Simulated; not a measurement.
# What DFT gives for Cs2C3

```
CELL_PARAMETERS angstrom
-4.62167 0.00000 4.37418
4.62167 0.00000 4.37418
0.00000 6.95151 4.37418
ATOMIC_POSITIONS crystal
Cs 0.75000 0.25000 0.50000
Cs 0.25000 0.75000 0.50000
C 0.12460 0.12460 0.14240
C 0.26700 0.26700 0.85760
C 0.87540 0.87540 0.85760
C 0.73300 0.73300 0.14240
C 0.85650 0.85650 0.28700
C 0.14350 0.14350 0.71300
Cs 0.71227 0.28773 0.00000
Cs 0.28773 0.71227 0.00000
```

Level: PBEsol, no spin polarisation; 420 eV; 6×6×6 Γ-centred mesh; fermi-dirac occupations (width 0.1 eV); the program, fixed geometry.

Metal or insulator?

It is a metal, with about 13 states/eV a cell as the mean within 0.25 eV of the Fermi level, mostly C p (86 %).

Describe some of the short contacts.

C–C at 1.98 Å: least valence density 0.63 e/Å³ and ELF 0.74 there. Cs–C at 3.31 Å: least valence density 0.09 e/Å³ and ELF 0.07 there. These are pseudo-fields; inside the PAW spheres they differ from the all-electron ones.

Is it stable against the elements?

2.02 eV an atom against the elements' usual phases (free molecules for gases, crystals otherwise, with no correction for O₂ or N₂), so at this geometry it isn't bound against them. Relaxing would lower it.

Is the cell too large or too small?

The pressure is -9.9 GPa (compression positive), so with the atoms held at these fractions the cell would first shrink; the forces are large, so a full relaxation may end otherwise. The principal stresses -14.3, -14.3, -1.2 GPa differ, so its shape would change too.

Where is the largest force?

The largest is on C8 (and as large on other atoms): 4.16 eV/Å, components (0.00, 4.16, 0.00). It makes 60° with the line to a nearest neighbour, C5 at 1.99 Å.

Origin: a known structure type with other elements, at an estimated volume, so it need not be a known compound. Caveats: many states at the Fermi level without spin polarisation, so a magnetic state may lie lower; atoms or cell far from equilibrium.

Timing: the run behind this (10 atoms in its input) needed 2.3 min of wall time on one thread (processor not recorded). The program was a development build.
